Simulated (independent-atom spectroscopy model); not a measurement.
Calculated: angle-resolved photoelectron peak ratio of a uniform film on a substrate, with effective attenuation lengths from TPP-2M inelastic mean free paths (nominal band gaps) corrected for elastic scattering by the single-scattering albedo, Dirac-Hartree-Slater cross sections, magic-angle geometry in the dipole approximation. Angles are from the surface normal. Film WSe₂ (8.28 g/cm³) on Al₂O₃ (3.95 g/cm³), photon energy 5414.7 eV, peaks W 3d5/2 (film) and Al 1s (substrate).

Attenuation lengths: 4.53 nm for the film peak in the film, 4.80 nm for the substrate peak in the film and 6.94 nm in the substrate.

Q: The model is R = R∞·[1 − exp(−d/(L_f cos θ))]/exp(−d/(L_s cos θ)), with L_f and L_s the lengths of the film and substrate peaks in the film, and R∞ = 0.9977 the ratio of the two bulk signals. How thick is the film?

```csv
emission angle (°),film/substrate ratio
0,2.01
10,2.06
20,2.23
30,2.56
40,3.19
45,3.71
50,4.48
55,5.70
```

A: d = 5.2 nm. At normal emission 1 − exp(−d/L_f) = 0.683 and exp(−d/L_s) = 0.339, which gives R ≈ 2.01.
